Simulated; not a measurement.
AlGaN2 in space group P3m1 (No. 156; Al on 1a, Ga on 1c, N on 1c, N on 1a) at seven volumes, LDA (plane waves, PAW), shape and atoms relaxed at each. One row is withheld.

| V (Å³/atom) | P (GPa) | gap on the k-mesh (eV) |
|---|---|---|
| 9.687 | ? | ? |
| 10.006 | 14.52 | 3.55 |
| 10.325 | 6.70 | 3.31 |
| 10.645 | -0.02 | 3.09 |
| 10.964 | -5.78 | 2.87 |
| 11.283 | -10.72 | 2.66 |
| 11.603 | -14.95 | 2.45 |

Fit the shown pressures and predict the withheld one.

P = (3/2)B₀(x^(7/2) − x^(5/2))[1 + (3/4)(B′ − 4)(x − 1)] with x = (V₀/V)^(2/3). Least squares on the six rows gives V₀ = 10.644 Å³/atom, B₀ = 207 GPa, B′ = 4.12. At V = 9.687, x = 1.0648 and P = 23.69 GPa. The run itself gave 23.66 GPa.

Do the same for the gap.

A parabola in y = ln(V/V₀) gives E_g = 3.09 + (-7.4)y + (0)y² eV; at y = -0.0942 that is 3.79 eV. The run gave 3.79 eV.

The workflow started from a Materials Project entry (that database holds measured and hypothetical structures alike); the Crystallography Open Database copy checked does not list it. With Al and Ga taken as one species the cell has the higher symmetry P6_3mc, so it may be an ordered model of a mixed-site phase. Its standing as an ambient phase is unchecked. The cell was relaxed with LDA under the symmetry of its start; phonons on a q-mesh show no instability. Scalar-relativistic: spin–orbit coupling is off unless named, which matters more the heavier the elements.

Potentials: the later of the program's two PAW sets.
